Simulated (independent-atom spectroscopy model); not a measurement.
## X-ray reflectivity of Ti / Si

Simulated: specular X-ray reflectivity by Parratt recursion with Névot-Croce roughness and Henke factors; no beam divergence or background; θ is the grazing angle of incidence, not 2θ. Photon energy 8047.8 eV; layers from the top.

```
layer  density (g/cm³)  thickness (nm)  roughness of its top (nm)
   Ti             3.88            5.46                       0.86
   Si             2.33       substrate                       0.17
```

```tsv
θ (°)	log₁₀ R
0.1	-0.03
0.15	-0.05
0.2	-0.09
0.25	-0.61
0.3	-0.96
0.35	-1.22
0.4	-1.46
0.45	-1.68
0.5	-1.91
0.55	-2.16
0.6	-2.41
0.65	-2.70
0.7	-3.01
0.75	-3.38
0.8	-3.82
0.85	-4.27
0.9	-4.43
0.95	-4.27
1	-4.12
1.05	-4.03
1.1	-4.01
1.15	-4.03
1.2	-4.09
1.25	-4.18
1.3	-4.30
1.35	-4.46
1.4	-4.65
1.45	-4.87
1.5	-5.13
1.55	-5.42
1.6	-5.66
1.65	-5.75
1.7	-5.69
1.75	-5.60
1.8	-5.52
1.85	-5.48
1.9	-5.48
1.95	-5.49
2	-5.53
2.05	-5.59
2.1	-5.66
2.15	-5.73
2.2	-5.81
2.25	-5.88
2.3	-5.95
2.35	-6.01
2.4	-6.06
2.45	-6.10
2.5	-6.13
2.55	-6.16
2.6	-6.19
2.65	-6.23
2.7	-6.26
2.75	-6.30
2.8	-6.33
2.85	-6.37
2.9	-6.41
2.95	-6.45
3	-6.49
3.05	-6.53
```

The reflectivity stays below one half from 0.25° on. Away from its ends the grid shows 2 minima deeper than 0.02 in log₁₀ R, and log₁₀ R is -6.5 at 3.05°.
